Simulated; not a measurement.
AlP (zinc blende), conventional cell a = b = c = 5.4785 Å, α = β = γ = 90.00°. The calculation uses the primitive cell of 2 atoms, to which meshes and values per cell refer.

Grid over V/V₀ and (c/a)/(c/a)₀, subscript 0 meaning the relaxed cell; the conventional c axis lies along z; no internal relaxation.

Computed with r2SCAN (plane waves to 500 eV, PAW, scalar-relativistic). k mesh 10×10×10 (Γ-centred), Fermi-Dirac smearing 0.05 eV. E stands for the smeared free energy. AlP was relaxed with its symmetry unable to fall.

Changes of ΔE (eV/atom) from the point V/V₀ = 1.000, (c/a)/(c/a)₀ = 1.000 when one coordinate moves alone (two changes are said to add if the coupling is within 5 % of the smaller one, nearly so within 20 %):

```tsv
point	change
V/V₀ = 1.000, (c/a)/(c/a)₀ = 0.920	0.01856
V/V₀ = 1.000, (c/a)/(c/a)₀ = 0.960	0.00472
V/V₀ = 0.960, (c/a)/(c/a)₀ = 1.000	0.00997
V/V₀ = 0.980, (c/a)/(c/a)₀ = 1.000	0.00241
V/V₀ = 1.020, (c/a)/(c/a)₀ = 1.000	0.00224
V/V₀ = 1.040, (c/a)/(c/a)₀ = 1.000	0.00868
V/V₀ = 1.000, (c/a)/(c/a)₀ = 1.040	0.00488
V/V₀ = 1.000, (c/a)/(c/a)₀ = 1.080	0.01978
```

Task: What is the change at V/V₀ = 1.020, (c/a)/(c/a)₀ = 1.040, where both move, and how far is it from the sum?

Result: The sum of the single changes is 0.00224 + (0.00488) = 0.00712; the calculation gives 0.00726, so the coupling contributes 0.00014 (under 20 % of the smaller single change, nearly additive).

Task: What is the change at V/V₀ = 1.040, (c/a)/(c/a)₀ = 1.080, where both move, and how far is it from the sum?

Result: The sum of the single changes is 0.00868 + (0.01978) = 0.02846; the calculation gives 0.02943, so the coupling contributes 0.00097 (under 20 % of the smaller single change, nearly additive).

Task: Do the two effects add at V/V₀ = 0.960, (c/a)/(c/a)₀ = 1.040? Give the computed change.

Result: The sum of the single changes is 0.00997 + (0.00488) = 0.01485; the calculation gives 0.01454, so the coupling contributes -0.00031 (under 20 % of the smaller single change, nearly additive).

(A scan under strain: stresses follow from slopes of the energy per volume, elastic moduli from its curvatures.)
